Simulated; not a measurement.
# Fields on a plane of Ag2S (space group Cmcm)

```xyz
6
Lattice="2.3272 -3.4645 0.0000 2.3272 3.4645 0.0000 0.0000 0.0000 7.2077" Properties=species:S:1:pos:R:3 pbc="T T T"
Ag     2.3272     0.0000     3.6039
Ag     2.3272     2.7208     1.8019
Ag     2.3272    -2.7208     5.4058
Ag     2.3272     0.0000     0.0000
S      2.3272     1.5739     5.4058
S      2.3272    -1.5739     1.8019
```

The slice is a (110) plane (indices of the conventional cell) through the point (0.273, 0.727, 0.750) (fractional), spanned by u = [100] and v = [001] in vectors of this cell: u (4.17 Å) and v (7.21 Å, at 90° to u). It covers one period; positions are fractions (u, v).

Atoms on it: S at (0.00, 0.00). Other atoms lie within 1 Å of the plane.

Computed with PBEsol (plane waves to 420 eV, PAW, scalar-relativistic). k mesh 9×9×5. Inside the PAW spheres the values are not all-electron values, and peaks at nuclei hang on which shells count as valence. Ag2S was relaxed with its symmetry unable to fall. The relaxation of Ag2S began in Cm and ended in this group. This structure of Ag2S comes from the Materials Project and wasn't matched to a measured cell, so whether it has been observed is unchecked; the measured ambient cells at hand have space group No. 14.

```
v \ u  0.00  0.17  0.33  0.50  0.67  0.83
-----  ----  ----  ----  ----  ----  ----
0.90   0.84  0.74  0.19  0.11  0.16  0.81
0.80   0.32  0.17  0.30  0.20  0.07  0.15
0.70   0.09  0.23  0.33  0.19  0.10  0.08
0.60   0.15  0.10  0.13  0.13  0.22  0.28
0.50   0.24  0.08  0.07  0.15  0.40  0.50
0.40   0.15  0.10  0.13  0.13  0.22  0.28
0.30   0.09  0.23  0.33  0.19  0.10  0.08
0.20   0.32  0.17  0.30  0.20  0.07  0.15
0.10   0.84  0.74  0.19  0.11  0.16  0.81
0.00      x  0.75  0.32  0.12  0.31  0.86
```

Values: electron localisation function (ELF). Points within 0.5 Å of a nucleus are blanked (x), as the pseudised field means little there.

```
|885200000269|
|863100000137|
|320000000012|
|000011000000|
|000111100000|
|001221000000|
|000110000000|
|000000000011|
|100000012222|
|100000023433|
|100000012222|
|000000000011|
|000110000000|
|001221000000|
|000111100000|
|000011000000|
|320000000012|
|863100000137|
|885200000269|
|056210000277|
```
Scale: ten equal steps from 0.001 (start of '0') to 0.088 (end of '9'), in the order '0123456789'. Values: density of the highest valence band (whole band, smooth part) in e/Å³. The map has 12 points along u (one character each, u = 0 at the left) and 20 along v (v = 0 in the bottom row).
